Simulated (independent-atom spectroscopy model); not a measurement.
# Li₂H₂SO₅: core-loss edges

Material: Li₂H₂SO₅, density 1.974 g/cm³ (from a DFT-relaxed cell). Simulated for a thin specimen: atoms × partial cross section (first Born approximation, Dirac-Hartree-Slater continuum), single scattering, no white lines or giant resonances. Listed are K, p, d and f edges from 35 to 3200 eV; where a pair is split by more than 0.35 of the window only the lower edge is given, and overlap of windows is ignored.

Conditions: 300 keV beam, collection semi-angle 50 mrad, window 100 eV.

| edge (eV) | assignment | relative intensity | cross section (b) |
| --- | --- | --- | --- |
| 55 | Li K | 100.0 | 63200 |
| 162 | S L2,3 | 35.7 | 45200 |
| 532 | O K | 7.2 | 1810 |
| 2472 | S K | 0.053 | 67.0 |

**Question.** How do the shares of the listed intensity compare with the atomic fractions?

**Answer.** Li: 70.0 % of the intensity, 20.0 % of the atoms; S: 25.0 % of the intensity, 10.0 % of the atoms; O: 5.0 % of the intensity, 50.0 % of the atoms. Partial cross sections fall steeply with edge energy. No peak is listed for H (not excited, outside the range or under the cut).
